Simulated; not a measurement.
Input:

Input:
```yaml
crystal:
  lattice:
    - [-1.655, 1.655, 1.655]
    - [1.655, -1.655, 1.655]
    - [1.655, 1.655, -1.655]
  atoms:
    - { symbol: Ta, position: [0.0, 0.0, 0.0] }
kpoints:
  mp_grid: { grid: [14, 14, 14] }
basis: { xc_grid: 2 }
hamiltonian:
  xc: pbesol
  pseudopotentials: { paw: { folder: ./paw }, kind: paw }
scf:
  occupations: { method: gaussian, width: 0.1 }
relax:
  f_tol: 0.02
  max_steps: 150
  cell: {}
output: { eigenvalues: true }
```

Output (shortened):

```
Pseudopotential: Ta, paw, valence charge 13
Functional definition: PBEsol
Crystal: 1 atoms, lattice volume = 18.132 Å³
Basis set: ecut = 420 eV, 369 PW (Γ), exchange–correlation on 40×40×40 points (8 copies of the dense FFT grid, shifted against one another)
Bands: 11, of which v1, the nominal top of the filled ones, is band 7 counted from 1 (6 counted from 0)
Symmetry: 48 space group operations
Space group: Im-3m (ITA 229), of the structure as read, at distance tolerance 2.6e-5 Å
k-points: 104 of 2744
SCF iter   1: F=—  HF=-9807.541904 eV  |F-HF|=—  |Δ(HF+E_count)|=         —  Δρ=4.17e-2  dr2=3.31e-1  ethr=3.10e-3  ⟨swp⟩=5.0  Hψ=5909  notcnv=0
preconditioner: auto → none
SCF iter   2: F=—  HF=-9807.412364 eV  |F-HF|=—  |Δ(HF+E_count)|=   1.30e-1  Δρ=1.51e-2  dr2=2.28e-2  ethr=2.55e-3  ⟨swp⟩=2.6  Hψ=2645  notcnv=0  defer=33
SCF iter   3: F=—  HF=-9807.408428 eV  |F-HF|=—  |Δ(HF+E_count)|=   3.94e-3  Δρ=4.42e-3  dr2=1.18e-3  ethr=1.75e-4  ⟨swp⟩=2.3  Hψ=1425  notcnv=0  defer=33
SCF iter   4: F=—  HF=-9807.408502 eV  |F-HF|=—  |Δ(HF+E_count)|=   7.46e-5  Δρ=1.72e-4  dr2=1.27e-6  ethr=9.06e-6  ⟨swp⟩=1.0  Hψ=1111  notcnv=0  defer=33
SCF iter   5: F=—  HF=-9807.408504 eV  |F-HF|=—  |Δ(HF+E_count)|=   1.48e-6  Δρ=2.30e-5  dr2=2.37e-8  ethr=7.69e-10  ⟨swp⟩=7.2  Hψ=5753  notcnv=0
SCF iter   6: F=-9807.408504 eV  HF=-9807.408504 eV  |F-HF|=9.28e-11  |Δ(HF+E_count)|=   7.65e-9  Δρ=1.74e-6  dr2=1.49e-10  ethr=1.82e-10  ⟨swp⟩=2.0  Hψ=3385  notcnv=0
SCF 1 converged in 6 iterations: F = -9807.408504 eV  dr2 = 1.49e-10
relax step   1: F+E_penalty+E_count = -9807.40850371 eV  Δ(F+E_penalty+E_count) = +0.000e0 eV  max|allowed force component| = 0.000e0 eV/Å  Δτ_max = 0.0000 Å  P = -5.117 GPa  Ω = 18.132 Å³  (6 SCF iters, dr2 threshold 1.00e-7 eV, accepted)
Crystal: 1 atoms, lattice volume = 16.360 Å³
Basis set: ecut = 420 eV, 321 PW (Γ), exchange–correlation on 40×40×40 points (8 copies of the dense FFT grid, shifted against one another)
iter 1 solved again at ethr=2.36e-6 eV; its pass at ethr=3.10e-3 eV (dr2=3.07e-4 eV) is discarded
SCF iter   1: F=—  HF=-9807.342083 eV  |F-HF|=—  |Δ(HF+E_count)|=         —  Δρ=2.22e-3  dr2=3.04e-4  ethr=2.36e-6  ⟨swp⟩=2.2  Hψ=8889  notcnv=0
preconditioner: auto → none
SCF iter   2: F=—  HF=-9807.341780 eV  |F-HF|=—  |Δ(HF+E_count)|=   3.02e-4  Δρ=9.87e-4  dr2=4.14e-5  ethr=2.34e-6  ⟨swp⟩=1.9  Hψ=1338  notcnv=0
SCF iter   3: F=—  HF=-9807.341707 eV  |F-HF|=—  |Δ(HF+E_count)|=   7.32e-5  Δρ=1.04e-4  dr2=7.29e-7  ethr=3.18e-7  ⟨swp⟩=2.7  Hψ=1797  notcnv=0
SCF iter   4: F=-9807.341706 eV  HF=-9807.341706 eV  |F-HF|=7.49e-9  |Δ(HF+E_count)|=   7.26e-7  Δρ=2.02e-5  dr2=2.92e-8  ethr=7.69e-10  ⟨swp⟩=5.6  Hψ=5408  notcnv=0
SCF 2 converged in 4 iterations: F = -9807.341706 eV  dr2 = 2.92e-8
relax step   2: F+E_penalty+E_count = -9807.34170632 eV  Δ(F+E_penalty+E_count) = +6.680e-2 eV  max|allowed force component| = 0.000e0 eV/Å  Δτ_max = 0.0000 Å  P = +19.049 GPa  Ω = 16.360 Å³  energy of the carried Pulay correction = +3.527e-4 eV  (4 SCF …
Crystal: 1 atoms, lattice volume = 17.726 Å³
iter 1 solved again at ethr=2.13e-6 eV; its pass at ethr=3.10e-3 eV (dr2=2.77e-4 eV) is discarded
SCF iter   1: F=—  HF=-9807.416050 eV  |F-HF|=—  |Δ(HF+E_count)|=         —  Δρ=1.88e-3  dr2=2.72e-4  ethr=2.13e-6  ⟨swp⟩=1.5  Hψ=8610  notcnv=0
preconditioner: auto → none
SCF iter   2: F=—  HF=-9807.415841 eV  |F-HF|=—  |Δ(HF+E_count)|=   2.09e-4  Δρ=8.27e-4  dr2=3.67e-5  ethr=2.09e-6  ⟨swp⟩=2.0  Hψ=1320  notcnv=0
SCF iter   3: F=—  HF=-9807.415793 eV  |F-HF|=—  |Δ(HF+E_count)|=   4.83e-5  Δρ=8.79e-5  dr2=5.94e-7  ethr=2.82e-7  ⟨swp⟩=2.4  Hψ=1778  notcnv=0
SCF iter   4: F=—  HF=-9807.415793 eV  |F-HF|=—  |Δ(HF+E_count)|=   8.62e-8  Δρ=1.73e-5  dr2=2.30e-8  ethr=4.57e-9  ⟨swp⟩=2.1  Hψ=1456  notcnv=0
SCF iter   5: F=—  HF=-9807.415793 eV  |F-HF|=—  |Δ(HF+E_count)|=   5.80e-9  Δρ=4.49e-7  dr2=1.11e-11  ethr=1.77e-10  ⟨swp⟩=1.0  Hψ=1144  notcnv=0
SCF iter   6: F=-9807.415793 eV  HF=-9807.415793 eV  |F-HF|=5.46e-12  |Δ(HF+E_count)|=  2.55e-11  Δρ=1.47e-7  dr2=1.47e-12  ethr=1.00e-12  ⟨swp⟩=5.4  Hψ=3947  notcnv=0
SCF 3 converged in 6 iterations: F = -9807.415793 eV  dr2 = 1.47e-12
relax step   3: F+E_penalty+E_count = -9807.41579259 eV  Δ(F+E_penalty+E_count) = -7.289e-3 eV  max|allowed force component| = 0.000e0 eV/Å  Δτ_max = 0.0000 Å  P = -0.485 GPa  Ω = 17.726 Å³  energy of the carried Pulay correction = +7.782e-5 eV  (6 SCF iters, accepted)
Crystal: 1 atoms, lattice volume = 17.684 Å³
iter 1 solved again at ethr=7.27e-10 eV; its pass at ethr=3.10e-3 eV (dr2=9.45e-8 eV) is discarded
SCF iter   1: F=—  HF=-9807.415861 eV  |F-HF|=—  |Δ(HF+E_count)|=         —  Δρ=4.35e-5  dr2=1.01e-7  ethr=7.27e-10  ⟨swp⟩=3.4  Hψ=8272  notcnv=0
preconditioner: auto → none
SCF iter   2: F=-9807.415862 eV  HF=-9807.415862 eV  |F-HF|=2.99e-8  |Δ(HF+E_count)|=   1.13e-6  Δρ=2.01e-5  dr2=1.58e-8  ethr=7.27e-10  ⟨swp⟩=2.3  Hψ=3595  notcnv=0
SCF 4 converged in 2 iterations: F = -9807.415862 eV  dr2 = 1.58e-8
relax step   4: F+E_penalty+E_count = -9807.41586160 eV  Δ(F+E_penalty+E_count) = -6.901e-5 eV  max|allowed force component| = 0.000e0 eV/Å  Δτ_max = 0.0000 Å  P = +0.015 GPa  Ω = 17.684 Å³  energy of the carried Pulay correction = +8.587e-5 eV  (2 SCF iters, …
Crystal: 1 atoms, lattice volume = 17.684 Å³
iter 1 solved again at ethr=1.58e-8 eV; its pass at ethr=3.10e-3 eV (dr2=2.05e-6 eV) is discarded
SCF iter   1: F=—  HF=-9807.415773 eV  |F-HF|=—  |Δ(HF+E_count)|=         —  Δρ=3.35e-5  dr2=3.01e-8  ethr=1.58e-8  ⟨swp⟩=3.0  Hψ=9424  notcnv=0
preconditioner: auto → none
SCF iter   2: F=—  HF=-9807.415775 eV  |F-HF|=—  |Δ(HF+E_count)|=   1.79e-6  Δρ=1.66e-5  dr2=6.56e-9  ethr=2.32e-10  ⟨swp⟩=1.7  Hψ=1469  notcnv=0
SCF iter   3: F=—  HF=-9807.415775 eV  |F-HF|=—  |Δ(HF+E_count)|=  4.33e-10  Δρ=9.65e-7  dr2=9.90e-11  ethr=5.05e-11  ⟨swp⟩=2.0  Hψ=1383  notcnv=0
SCF iter   4: F=-9807.415775 eV  HF=-9807.415775 eV  |F-HF|=1.82e-12  |Δ(HF+E_count)|=  2.36e-11  Δρ=1.60e-7  dr2=1.21e-12  ethr=1.00e-12  ⟨swp⟩=5.3  Hψ=4222  notcnv=0
SCF 5 converged in 4 iterations: F = -9807.415775 eV  dr2 = 1.21e-12
relax step   5: F+E_penalty+E_count = -9807.41577507 eV  Δ(F+E_penalty+E_count) = +8.653e-5 eV  max|allowed force component| = 0.000e0 eV/Å  Δτ_max = 0.0000 Å  P = +0.016 GPa  Ω = 17.684 Å³  stress off target by 1.55e-2 GPa  SCF on the basis re-selected at …
basis re-selected at this cell: Δ(F+E_penalty+E_count) = +8.653e-5 eV, ΔP = +0.000 GPa vs the last step
SCF converged after 4 iterations
Stability not checked: this state was not tested for a lower state beside it, because too few of the mixer's solves of this state at the end of the SCF gave a …
Free energy (F): -9807.415775 eV
Harris-Foulkes:  -9807.415775 eV  (|F-HF|=1.82e-12)
Internal energy: -9807.410910 eV  (E = F + TS)
E sigma→0 (E₀):  -9807.413342 eV
Entropy (-TS):   -0.004865 eV (-4.865 meV/atom)
Fermi energy:    18.693279 eV
--- Per-component energies (eV) ---
  E_band       = -101.879043
  E_kinetic    = 394.183531
  E_local      = -538.913717  (includes V_loc(G=0)·N_el)
  E_nonlocal   = -8.634964
  E_hartree    = 195.164811
  E_xc         = -319.097076
  E_vxc        = -233.841844  (∫ρ·V_xc dr)
  E_paw        = -8181.325803  (= ΣΔE_a)
  E_vpaw       = -105.001766  (= ΣTr[D̂ρ^β])
  E_aug_tail   = 0.000100  (compensation charges beyond the density's cutoff)
  E_ewald      = -1349.001505
  E_core_change = 0.213713  (= ΣΔE_core)
  E_smearing   = -0.004865  (= −TS)
  E_closure    = 0.000000  (closes the sum)
  Σ components = -9807.415775   (vs F -9807.415775, Δ=0.00e0)
  [band-id]    e_kinetic+e_local+e_nonlocal+2·e_hartree+e_vxc+e_vpaw+e_augmentation_tail = -101.879039   (vs E_band -101.879043, Δ=3.85e-6)
--- Forces (eV/Å), atoms counted from 1 ---
  atom   1  Ta     0.00000000     0.00000000     0.00000000
  max |Σ_I F_I| component: 0.0 eV/Å
--- Stress (GPa, compression-positive) ---
        0.015514       0.000000       0.000000
        0.000000       0.015514       0.000000
        0.000000       0.000000       0.015514
  P = ⅓ Tr σ = 0.0155 GPa (0.155 kbar)
--- Band table (eV; the first three rows and the last of 104) ---
  k-point 0: bands = ["-48.2931", "-14.1856", "-14.1856", "-14.1856", "10.7288", "19.4368", "19.4368", "19.4368", "22.7763", "22.7763", "33.3946"]
  k-point 1: bands = ["-48.2868", "-14.2535", "-14.2064", "-14.1860", "10.9616", "19.2850", "19.3907", "19.6657", "22.5324", "22.7759", "33.6048"]
  k-point 2: bands = ["-48.2694", "-14.4403", "-14.2643", "-14.1871", "11.6181", "18.8888", "19.1771", "20.3409", "22.1432", "22.7964", "34.0630"]
  k-point 103: bands = ["-48.0733", "-15.0605", "-15.0605", "-15.0605", "14.7947", "14.7947", "25.7176", "25.7176", "25.7176", "27.4803", "27.4803"]
--- Relaxed structure (4 steps of the walk, 3 accepted, 1 SCFs on fresh bases) ---
  F+E_penalty+E_count = -9807.41577507 eV   max|allowed force component| = 0.000e0 eV/Å   (the final SCF, on the basis selected at the relaxed cell)
  cell:  # Å, volume = 17.6843 Å³
    - [-1.6412547449150587, 1.6412547449150587, 1.6412547449150587]
    - [1.6412547449150587, -1.6412547449150587, 1.6412547449150587]
    - [1.6412547449150587, 1.6412547449150587, -1.6412547449150587]
  atoms:
    - { symbol: Ta, position: [0.0, 0.0, 0.0] }
```

Cost: roughly 8 core-seconds on shared cores.

The PBEsol relaxation kept the symmetry of its start. No spin polarisation was allowed. Spin–orbit coupling is left out wherever it is not named.

Potentials: the earlier of the program's two PAW sets. The files were generated under PBE; for other functionals the program regenerates the frozen cores, and for LDA and PBEsol the local potential too.

The program is a plane-wave DFT code.
